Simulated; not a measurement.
With LDA in a plane-wave PAW code, BN in the hexagonal phase (P6_3mc; B on 2a, B on 2b, N on 2a, N on 2b) relaxes to a = 2.527 Å, c = 8.309 Å. B on 2a has 4 nearest neighbours from 1.55 Å (tetrahedral); B on 2b has 4 nearest neighbours from 1.55 Å (tetrahedral); N on 2a has 4 nearest neighbours from 1.55 Å (tetrahedral); N on 2b has 4 nearest neighbours from 1.55 Å (tetrahedral). Against the elements it lies at -1.52 eV/atom, with no fitted shifts.

The Kohn–Sham gap is 5.48 eV (indirect). The valence maximum lies at Γ and the conduction minimum at M (3 equivalent valleys). The electron mass is 0.36, 0.53, 0.78 mₑ (principal values).

An equation-of-state fit gives a bulk modulus of 402 GPa. The relaxed-ion elastic constants in GPa are C11 = 978, C12 = 150, C13 = 74.6, C33 = 1060, C44 = 357. The elastic constants imply a Debye temperature near 1930 K. Perturbation theory gives ε∞ = 4.56 (xx = yy), 4.66 (zz). Letting the ions move raises it to ε0 = 6.62 (xx = yy), 6.90 (zz). Born charges are B +1.84 to +1.88, N -1.86 e. The phonon dispersion is stable (no imaginary branch). Without the LO–TO term the highest mode at Γ lies at 1259 cm⁻¹.

A made-up cell: these elements were put on the sites of a structure type. Its sites differ from those of the usual phase in this space group: another stacking or structure type. The LDA relaxation kept the symmetry of its start. The references are the lowest solids computed at this level, not always the standard phases (solids in place of the gases).

Potentials: the later of the program's two PAW sets.
